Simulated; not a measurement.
ZrO2 in space group Pbca (No. 61; Zr on 8c, O on 8c, O on 8c) under volume change, plane-wave PAW r²SCAN, shape and atoms relaxed at each volume.

```json
[
 {"V (Å³/atom)": "10.280", "E − E(relaxed) (meV/atom)": "71.2", "P (GPa)": "23.39", "gap on the k-mesh (eV)": "4.59"},
 {"V (Å³/atom)": "10.619", "E − E(relaxed) (meV/atom)": "30.7", "P (GPa)": "14.97", "gap on the k-mesh (eV)": "4.55"},
 {"V (Å³/atom)": "10.958", "E − E(relaxed) (meV/atom)": "7.4", "P (GPa)": "7.13", "gap on the k-mesh (eV)": "4.43"},
 {"V (Å³/atom)": "11.297", "E − E(relaxed) (meV/atom)": "0.0", "P (GPa)": "0.01", "gap on the k-mesh (eV)": "4.30"},
 {"V (Å³/atom)": "11.636", "E − E(relaxed) (meV/atom)": "6.8", "P (GPa)": "-6.27", "gap on the k-mesh (eV)": "4.16"},
 {"V (Å³/atom)": "11.974", "E − E(relaxed) (meV/atom)": "25.9", "P (GPa)": "-11.69", "gap on the k-mesh (eV)": "4.05"},
 {"V (Å³/atom)": "12.313", "E − E(relaxed) (meV/atom)": "55.6", "P (GPa)": "-16.15", "gap on the k-mesh (eV)": "3.97"}
]
```

**Question.** What does a third-order Birch–Murnaghan fit give for V₀, B₀ and B′?

**Answer.** V₀ = 11.30 Å³/atom, B₀ = 217 GPa, B′ = 3.0.

**Question.** What slope of the gap against ln V does a straight line through all seven points give, and what does it come to per GPa with B₀?

**Answer.** dE_g/d ln V ≈ -3.7 eV, so dE_g/dP = −(dE_g/d ln V)/B₀ ≈ 17 meV/GPa (for the gap sampled on this mesh). This is an average over the whole range; near equilibrium the gap responds more steeply, falling from 4.43 eV at 7.13 GPa to 4.16 eV at -6.27 GPa.

The workflow started from a Materials Project entry (that database holds measured and hypothetical structures alike); the Crystallography Open Database copy checked does not list it. It is not the phase usual at ambient conditions (space group No. 14). Symmetry was held in the r²SCAN relaxation; its stability against distortions is not shown here. No spin polarisation was allowed. Scalar-relativistic: spin–orbit coupling is off unless named, which matters more the heavier the elements.

Potentials: the earlier of the program's two PAW sets. The files were generated under PBE; for other functionals the program regenerates the frozen cores, and for LDA and PBEsol the local potential too.
